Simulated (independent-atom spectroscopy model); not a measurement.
Calculated for a thin film: kinematic factor at the mean atomic weight, Rutherford cross section in the laboratory frame with L'Ecuyer screening, area = atoms × cross section. Energy loss, isotope splitting and nuclear resonances are left out, resolution is ideal, and atoms about as light as the ion give no peak. Conditions: 2 MeV ⁴He ions, scattering angle 120°.

Question: Which composition gives this spectrum?

```tsv
energy (keV)	relative intensity
1860	41.2
1886	100.0
```

In this model the signal per atom, relative to the largest, is 0.687 for the peak at 1860, 1.00 for the peak at 1886.

A. Ho₅Tl₃
B. HoTl
C. Ho₃Tl₅
D. HoTl₃

Answer: C. Assignments: 1860 Ho, 1886 Tl. Intensity over signal per atom gives Ho 41.2/0.687 ≈ 60, Tl 100.0/1.00 ≈ 100, in the ratio 3 : 5.
